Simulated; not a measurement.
**CmIr2 in the MgCu2-type structure**

Method: PBE with spin–orbit coupling; two-component spinors; PAW, 420 eV, 6×6×6 k-mesh, Gaussian smearing of 0.05 eV. The datasets are the program's generated set soft_2.

```
Cm Ir
1.0
     0.00000    3.80704    3.80704
     3.80704    0.00000    3.80704
     3.80704    3.80704    0.00000
Cm Ir
2 4
Direct
  0.75000 0.75000 0.75000
  0.50000 0.50000 0.50000
  0.12500 0.12500 0.12500
  0.62500 0.12500 0.12500
  0.12500 0.62500 0.12500
  0.12500 0.12500 0.62500
```

The start was a prototype's sites filled with these elements; the Crystallography Open Database holds the compound in this structure.

Magnetic state: ferromagnetic, site spin moments Cm 5.77 μB, along [001] (Cartesian), which lowers the symmetry.

Cell and atoms are those of this level's equilibrium.

Path: Γ–X–U | K–Γ–L–W–X, with Γ = (0.000, 0.000, 0.000), X = (0.500, 0.000, 0.500), U = (0.625, 0.250, 0.625), K = (0.375, 0.375, 0.750), L = (0.500, 0.500, 0.500), W = (0.500, 0.250, 0.750) in reciprocal vectors of the calculation's cell.

**Question.** Is it a metal or an insulator, and if it has a gap, where are the band edges on this path?

**Answer.** A metal: bands cross the Fermi level.

Levels between -5 and 2 eV from the Fermi level at the path's named points:
| point | below E_F (eV) | above E_F (eV) |
| --- | --- | --- |
| Γ | -4.40 -4.40 -4.39 -4.39 -3.87 -3.83 -3.66 -3.59 -3.55 -3.50 -2.81 -2.81 -2.76 -2.69 -2.58 -2.49 -2.46 -2.21 -2.16 -2.12 -1.97 -1.91 -1.75 -1.58 -1.45 -1.31 -1.27 -1.24 -1.12 -1.12 -1.03 -0.97 -0.85 -0.81 -0.79 -0.57 -0.51 -0.49 -0.43 -0.32 -0.31 -0.30 -0.27 -0.23 -0.21 -0.17 | 0.36 0.46 0.67 0.68 0.84 0.93 1.01 1.09 1.15 1.19 1.29 1.62 1.64 1.67 1.74 1.90 1.91 |
| X | -4.50 -4.50 -4.39 -4.39 -4.25 -4.25 -4.10 -4.10 -4.03 -4.03 -3.94 -3.94 -3.47 -3.47 -3.40 -3.40 -3.37 -3.37 -3.29 -3.29 -3.22 -3.22 -3.07 -3.07 -2.90 -2.90 -2.78 -2.78 -2.70 -2.70 -2.51 -2.51 -2.30 -2.30 -2.27 -2.27 -1.96 -1.96 -1.93 -1.93 -1.79 -1.79 -1.61 -1.61 -1.31 -1.31 -0.81 -0.81 -0.70 -0.70 -0.36 -0.36 -0.30 -0.30 | 0.59 0.59 0.70 0.70 1.09 1.09 1.28 1.28 1.47 1.47 1.60 1.60 1.77 1.77 |
| U | -4.92 -4.78 -4.63 -4.57 -4.53 -4.34 -4.30 -4.25 -4.13 -4.12 -4.04 -3.97 -3.84 -3.77 -3.77 -3.56 -3.49 -3.38 -3.25 -3.18 -3.07 -3.03 -2.89 -2.83 -2.80 -2.72 -2.70 -2.68 -2.55 -2.48 -2.43 -2.30 -2.26 -2.19 -2.15 -1.98 -1.95 -1.87 -1.80 -1.75 -1.71 -1.52 -1.47 -1.42 -1.34 -1.26 -1.08 -0.95 -0.92 -0.79 -0.30 -0.18 -0.03 | 0.07 0.73 0.82 0.88 1.08 1.12 1.17 1.26 1.31 1.47 1.50 1.59 1.72 1.83 1.86 1.97 |
| K | -4.92 -4.79 -4.63 -4.56 -4.54 -4.36 -4.30 -4.21 -4.18 -4.12 -4.02 -3.98 -3.82 -3.80 -3.77 -3.54 -3.50 -3.40 -3.18 -3.16 -3.07 -3.06 -2.89 -2.88 -2.79 -2.76 -2.73 -2.71 -2.48 -2.47 -2.41 -2.29 -2.21 -2.20 -2.10 -2.04 -2.01 -1.88 -1.80 -1.64 -1.62 -1.55 -1.50 -1.50 -1.39 -1.33 -1.10 -0.99 -0.86 -0.72 -0.33 -0.19 -0.02 | 0.05 0.81 0.81 0.88 1.12 1.14 1.16 1.22 1.25 1.48 1.56 1.61 1.72 1.79 1.91 1.93 |
| L | -4.43 -4.30 -3.92 -3.86 -3.73 -3.67 -3.51 -3.50 -3.48 -3.38 -3.30 -3.27 -3.19 -3.13 -3.02 -2.99 -2.95 -2.91 -2.85 -2.84 -2.71 -2.61 -2.52 -2.42 -2.39 -2.28 -2.22 -2.21 -2.09 -1.99 -1.99 -1.94 -1.84 -1.76 -1.55 -1.48 -1.17 -1.09 -0.92 -0.76 -0.58 -0.49 -0.30 -0.19 | 0.03 0.08 0.16 0.53 0.67 0.97 1.12 1.19 1.27 1.33 1.34 1.50 1.52 1.68 1.73 1.91 1.97 |
| W | -4.83 -4.83 -4.68 -4.68 -4.46 -4.46 -4.28 -4.28 -4.22 -4.22 -4.06 -4.06 -3.67 -3.67 -3.39 -3.39 -3.36 -3.36 -3.23 -3.23 -3.13 -3.13 -3.04 -3.04 -2.81 -2.81 -2.62 -2.62 -2.59 -2.59 -2.49 -2.49 -2.36 -2.36 -2.07 -2.07 -1.81 -1.81 -1.65 -1.65 -1.55 -1.55 -1.42 -1.42 -1.38 -1.38 -1.23 -1.23 -0.78 -0.78 -0.16 -0.16 | 0.09 0.09 0.84 0.84 1.03 1.03 1.12 1.12 1.25 1.25 1.53 1.53 1.69 1.69 1.84 1.84 |

It took roughly 12 core-minutes on a shared host.

Without a U the 5f levels of Cm lie too near the Fermi level, so their share of the states there, and what hangs on it, is overstated. Site moments are of spin, integrated over Gaussian weights of 0.5 Å, which gives about a tenth less on f atoms than spheres do. No antiparallel order was tried.

The open shells may stand above their lowest state.

On the Cm 5f shell the spin moment is 6.33 μB and the orbital moment 0.22 μB, parallel to it, 6.55 μB net (projected on atomic orbitals, along the moments' axis).
